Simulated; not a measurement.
Be5Au, in the lowest among the structures calculated here: F-43m (No. 216), cF24; a = 6.072 Å, b = 6.072 Å, c = 6.072 Å, α = 90.00°, β = 90.00°, γ = 90.00°; Be 16e (0.625, 0.625, 0.625); Be 4c (0.250, 0.250, 0.250); Au 4a (0.000, 0.000, 0.000). Level of theory: PBEsol (plane waves to 420 eV, PAW, scalar-relativistic). Element references, the lowest calculated here: Be (P6₃/mmc), Au (Fm-3m).

Total energies (eV/atom, σ → 0; comparable only within this code, potentials and settings):

```tsv
phase	E (eV/atom)
Be5Au (F-43m)	-2243.261
Be (P6₃/mmc)	-90.351
Au (Fm-3m)	-13007.100
BeAu (P2₁3)	-6548.927
```

**Question.** What is the formation energy of this F-43m form of Be5Au from the elements?

**Answer.** E_f = -2243.261 − [5 × (-90.351) + 1 × (-13007.100)] / 6 = -0.12 eV/atom (-0.7 eV per formula unit).

**Question.** Is it stable against the other phases calculated?

**Answer.** Yes: the most favourable decomposition, Be5Au → BeAu + 4 Be (Be P6₃/mmc, BeAu P2₁3), costs 0.05 eV/atom.

**Question.** Over what range of chemical potentials is Be5Au stable among the phases calculated here? Give the corners of its window as Δμ = μ − μ(element).

**Answer.** 
| in equilibrium with | Δμ(Au) (eV) | Δμ(Be) (eV) |
|---|---|---|
| Be | -0.7 | 0.0 |
| BeAu | -0.3 | -0.1 |

At every corner Σ nΔμ equals the formation energy, about -0.7 eV per formula unit, before the corners are rounded to 0.1 eV as here; the corners carry the error of several atoms' energies, a few 0.01 eV.

This is the hull of the energies calculated here, no anion corrections; phases that were not calculated are missing from it. Energies per atom in the answers are rounded to 0.01 eV. Spin-orbit coupling is missing from these energies, which matters for elements this heavy. The compounds carry no spin polarisation.
